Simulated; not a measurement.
Crystals of one structure type (zinc blende) and one family of elements, relaxed and computed with PBEsol in a plane-wave PAW code.

```tsv
crystal	V (Å³/atom)	K_Hill (GPa)
BP	11.55	169
GaP	20.11	85.0
GaAs	22.65	?
AlAs	22.84	72.3
```

Fit a straight line to ln K against ln V and predict the withheld value.

Least squares on the 3 shown rows: ln K = -1.24 × ln V + (8.163), with a scatter under 1 %. For GaAs this gives 73.3. The run itself gave 69.5, lower than the line by more than that scatter. A line with two free parameters through 3 points nearly always looks tight, so its scatter is no measure of how well it predicts a new crystal.

All cells were relaxed under the symmetry of their starts (and spin orders); stability against distortions was not tested throughout. Spin–orbit coupling is left out wherever it is not named.

Potentials: the later of the program's two PAW sets.
